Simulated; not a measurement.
**RaNi, relaxed from a CuAu-type start to space group Pm-3m (read at 0.02 Å)**

Level of theory: DFT, PBEsol, scalar-relativistic, collinear spin; plane waves to 600 eV with PAW datasets, Γ-centred 8×8×8 mesh, 0.05 eV Gaussian smearing. The datasets are the program's generated set soft_2.

```yaml
crystal:
  lattice:
    - [3.94197, 0.00000, 0.00000]
    - [0.00000, 3.94197, 0.00000]
    - [0.00000, 0.00000, 3.95361]
  atoms:
    - { symbol: Ra, position: [0.00000, 0.00000, 0.00000] }
    - { symbol: Ni, position: [0.50000, 0.50000, 0.50000] }
```

The cell came from substitution into a structure type; no database entry of this phase was matched, which doesn't show that none exists.

Magnetic state: ferromagnetic, site spin moments Ni 0.15 μB.

At this volume the pressure is -3.4 GPa, so the search was stopped short, and this level's equilibrium lies at a smaller volume.

The cell has space group P4/mmm (read at 0.01 Å). In it the stress is -3.38, -3.38, -3.45, 0.00, 0.00, 0.00 GPa and the largest force component 0.000 eV/Å. Each change below starts from this cell, without further relaxation. Stress is in GPa, positive in compression, in the order xx, yy, zz, yz, xz, xy; energies are counted from the cell above and are free energies with the smearing's entropy, which match forces and stress in a metal.

Question: What happens when atom 2 (Ni) is moved by 0.02 Å along y?

Answer: The energy changes by 0.2 meV per cell, and the force on it along the shift is -0.0190 eV/Å (−F/u = 0.95 eV/Å²). Stress: -3.38, -3.38, -3.45, 0.00, 0.00, 0.00.
```
atom  Fx (eV/Å)      Fy     Fz
 Ra1      0.000   0.019  0.000
 Ni2      0.000  -0.019  0.000
```

Question: What stress follows from an engineering strain of -1 % in xy, atoms carried along?

Answer: -3.38, -3.38, -3.45, 0.00, 0.00, 0.07 GPa; the energy changes by 0.1 meV per cell. So small a shear stiffness is near an instability, and in a metal within what the mesh can shift.
The change of the stress over the strain gives a clamped-atom stiffness of about 7.4 GPa for this component.

Spin–orbit coupling, which matters for such heavy elements, is left out. The run wasn't fully tested for a lower electronic state. So small a moment in a metal hangs on mesh and smearing, and semilocal functionals can overstate it, so the real crystal may have none. Site moments are of spin, integrated over atomic spheres.

Time and hardware: 3 timed runs behind this (inputs of 2 atoms) needed 20 to 29 s of wall time each, on 4 threads (processor not recorded). The program was a development build.
